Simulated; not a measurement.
**Contact silicides: how much Si do they eat?**

A metal film that reacts with Si consumes substrate; on a shallow junction the depth consumed per thickness of contact matters as much as the driving force.

The reference row is CoSi2. 8 nm of metal is deposited and fully reacted. All products have no gap at this level.

Computed with a plane-wave PAW program. volume per atom: r²SCAN, relaxed cell; metal volume, Si volume: r²SCAN, the element in its room-temperature structure; ΔH_f: r²SCAN, 0 K, against the elements in the same set-up, no fitted corrections.

Definitions used: Si consumed = metal thickness × y × V(Si)/V(metal); product = metal thickness × (1 + y) × V/V(metal); ratio = consumed/product; volume change = product/(metal + consumed) − 1.

```tsv
crystal	Si atoms per metal atom	V (Å³/atom)	V of the metal (Å³/atom)	V of Si (Å³/atom)	ΔH_f (eV/atom)	Si consumed (nm)	product thickness (nm)	consumed per nm of product	volume change (%)
TaSi2 (P6₂22)	2.000	14.41	18.05	20.17	−0.460	17.88	19.16	0.93	−26
CoSi2 (Fm-3m), reference	2.000	12.51	10.61	20.17	−0.406	30.42	28.30	1.07	−26
FeSi (P2₁3)	1.000	10.87	11.78	20.17	−0.275	13.70	14.76	0.93	−32
NiSi (Pnma)	1.000	11.90	10.52	20.17	−0.477	15.34	18.10	0.85	−22
CoSi (P2₁3)	1.000	10.52	10.61	20.17	−0.488	15.21	15.86	0.96	−32
VSi2 (P6₂22)	2.000	12.49	13.26	20.17	−0.464	24.34	22.61	1.08	−30
```

Runs started from generated or typed cells of the structure named: TaSi2; CoSi2; FeSi; NiSi; CoSi. Magnetic states: FeSi ferromagnetic, the lowest of the collinear orders tried; real FeSi is a narrow-gap semiconductor without magnetic order, so its moments and missing gap here are failures of the level. VSi2 takes small moments on V in a spin-polarised r²SCAN run; its row is from a run without spin polarisation. Functionals of the SCAN family are commonly reported to give itinerant 3d magnets too large moments and volumes. Run without spin polarisation: CoSi2, NiSi, CoSi, VSi2. Spin–orbit coupling is left out unless named. ΔH_f counts from the lowest computed solid of each element: Co (double-hcp, P6_3/mmc, ferromagnetic; slightly below the usual hcp in these runs, while the metal volume is that of hcp), Fe (Im-3m, ferromagnetic), Ni (Fm-3m, ferromagnetic), Si (Fd-3m), Ta (Im-3m), V (Im-3m).

Worked for CoSi:

Si consumed: 8 × 1.000 × 20.17/10.61 = 15.21 nm; product thickness: 8 × (1 + 1.000) × 10.52/10.61 = 15.86 nm; Si consumed per nm of product: 15.21/15.86 = 0.96; volume change: 100 × (15.86/(8 + 15.21) − 1) = −32 %.

For CoSi2, step by step:

Si consumed: 8 × 2.000 × 20.17/10.61 = 30.42 nm; product thickness: 8 × (1 + 2.000) × 12.51/10.61 = 28.30 nm; Si consumed per nm of product: 30.42/28.30 = 1.07; volume change: 100 × (28.30/(8 + 30.42) − 1) = −26 %.

In order of Si consumed per nm of product, lowest first: NiSi (0.85 ± 0.027), TaSi2 (0.93 ± 0.029) ≈ FeSi (0.93 ± 0.029) ≈ CoSi (0.96 ± 0.030), CoSi2 (1.07 ± 0.034) ≈ VSi2 (1.08 ± 0.034). The ± follows from allowances picked for this note (volume per atom 1 %, 3 % for the model), carried to first order and added in quadrature; ≈ joins neighbours closer than their two ± added in quadrature. On this figure 4 of 5 candidates do clearly better than the reference.

Which phase forms first is kinetic; barrier heights, resistivities and agglomeration are not treated. Phases over 50 meV/atom above the lowest one at hand were not drawn (by r²SCAN where it compared them, else by the largest value; a layered or molecular lowest phase counts only with a dispersion term); other phases could lie lower still. Rows were sampled with a lean to familiar crystals, related or not, whatever their agreement with measurement; tables with many equal figures were not kept. Limits of the draw: ΔH_f under −0.03 eV/atom; for ΔH_f, runs without a dispersion term, no Mn, and elements whose lowest cell has the space group of their usual one. As a rule kept out of such tables: 4f compounds, open-shell compounds run without a Hubbard term, cells found unstable in the tests at hand, cells close to a higher symmetry, and runs set to a pressure or over 12 % in volume from the crystal's fullest run.
